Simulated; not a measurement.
An elastic tensor (GPa, Voigt order, standard axes) from DFT-PBEsol with PAW potentials:

```
555  123  123  0.0  0.0  0.0
123  555  123  0.0  0.0  0.0
123  123  555  0.0  0.0  0.0
0.0  0.0  0.0  173  0.0  0.0
0.0  0.0  0.0  0.0  173  0.0
0.0  0.0  0.0  0.0  0.0  173
```

### Question
Which of these materials gives this?
(A) Sr3SbN, anti-perovskite
(B) TiC, rock salt
(C) LiCl, rock salt
(D) SnSb, rock salt

### Answer
B, TiC, rock salt

Space group Fm-3m (rock salt). The PBEsol relaxation kept the symmetry of its start; of distortions, only those at the zone centre were tested. No spin polarisation was allowed. As this level gives no gap, shear constants depend on the k-mesh and smearing (Fermi–Dirac, 0.1 eV here).

Potentials: the later of the program's two PAW sets.
